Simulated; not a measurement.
A starting guess for ZrTa:

```yaml
crystal:
  lattice:
    - [3.10029, 0.00000, 0.00000]
    - [0.00000, 3.10029, 0.00000]
    - [0.00000, 0.00000, 4.29679]
  atoms:
    - { symbol: Ta, position: [0.00000, 0.00000, 0.00000] }
    - { symbol: Zr, position: [0.50000, 0.50000, 0.50000] }
```

What pressure does DFT-r²SCAN with PAW potentials find here?

0.4 GPa.

Cell and atoms are relaxed under the start's symmetry. What changes?

The volume shrinks by 1.1 % and the energy changes by -48 meV/atom; space group P4/mmm. Structure at the end of this first relaxation, on a coarse k-mesh:
```yaml
crystal:
  lattice:
    - [2.91291, 0.00000, 0.00000]
    - [0.00000, 2.91291, 0.00000]
    - [0.00000, 0.00000, 4.81193]
  atoms:
    - { symbol: Ta, position: [0.00000, 0.00000, 0.00000] }
    - { symbol: Zr, position: [0.50000, 0.50000, 0.50000] }
```

The start of the workflow was typed in or built on a structure type; neither database checked (COD, Materials Project) lists it. Its standing as an ambient phase is unchecked. The r²SCAN relaxation kept the symmetry of its start; its stability against distortions is not shown here. No spin polarisation was allowed. Its formation energy is positive at this level, so the cell may be metastable or incomplete. Spin–orbit coupling is left out wherever it is not named.

Potentials: the earlier of the program's two PAW sets. The files were generated under PBE; for other functionals the program regenerates the frozen cores, and for LDA and PBEsol the local potential too.
